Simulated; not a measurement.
**MgCrInS₄: Coordination and 33S quadrupole coupling**

Cell: a Materials Project structure (computed, not necessarily an observed phase), taken as it stands.

```cif
data_MgCrInS4
_symmetry_space_group_name_H-M 'Imma'
_symmetry_Int_Tables_number 74
_cell_length_a 7.3672
_cell_length_b 7.5164
_cell_length_c 10.6154
_cell_angle_alpha 90.000
_cell_angle_beta 90.000
_cell_angle_gamma 90.000
loop_
_atom_site_label
_atom_site_type_symbol
_atom_site_symmetry_multiplicity
_atom_site_Wyckoff_symbol
_atom_site_fract_x
_atom_site_fract_y
_atom_site_fract_z
Mg Mg 4 e 0.5000 0.2500 0.3742
Cr Cr 4 d 0.7500 0.7500 0.2500
In In 4 b 0.5000 0.5000 0.0000
S7 S 8 h 0.5000 0.9680 0.2491
S8 S 8 i 0.2430 0.7500 0.4791
```

One atom of each set is listed; the run and its k-mesh use a cell of 14 atoms with edges of 7.47, 7.47, 7.47 Å.

The numbers come from a DFT calculation (r2SCAN, plane waves and PAW, scalar-relativistic, collinear spin, 500 eV cutoff, Γ-centred 5×5×5 k-points, Fermi–Dirac smearing 0.02 eV). Start moments as typed (μB): 3 on each Cr, none on the rest.

Q(33S) = -69.40 mb.

Problem. Order the S environments from the weakest to the strongest quadrupole coupling.
A. S7: 2 Cr at 2.47 Å, 1 Mg at 2.50 Å, 1 In at 2.66 Å
B. S8: 1 Cr at 2.43 Å, 1 Mg at 2.45 Å, 2 In at 2.60 Å

Solution. B (2.55 MHz, η = 0.94), A (3.12 MHz, η = 0.28).

Like point charges on the first shell alone (each adding as 1/d³) would put S8 above S7: the covalent part of each bond and the atoms beyond the first shell count as well.

The program didn't check the stability of this electronic state in full, so a lower one may lie near. Without spin–orbit coupling (the program notes it for In) the gradients can shift by some per cent, and by up to a factor of two, as the program warns. All moments are parallel here, as the start or the cell imposes; many such compounds order antiparallel, where fields and spin densities carried over to other atoms largely cancel. The magnetic order is the one that the run reached from its start moments, not necessarily the measured one.

The run behind this (14 atoms in its input) took 4.8 min of wall time on one thread of Arm Neoverse V2, with a peak memory of 2.2 GiB. Command: `dft run input.yaml --threads 1 --pin off --max-ram 3072MiB --backend cpu --events-out ev --progress --plain --runs-dir out`. The host was shared, so the time is rough. The program was a development build.
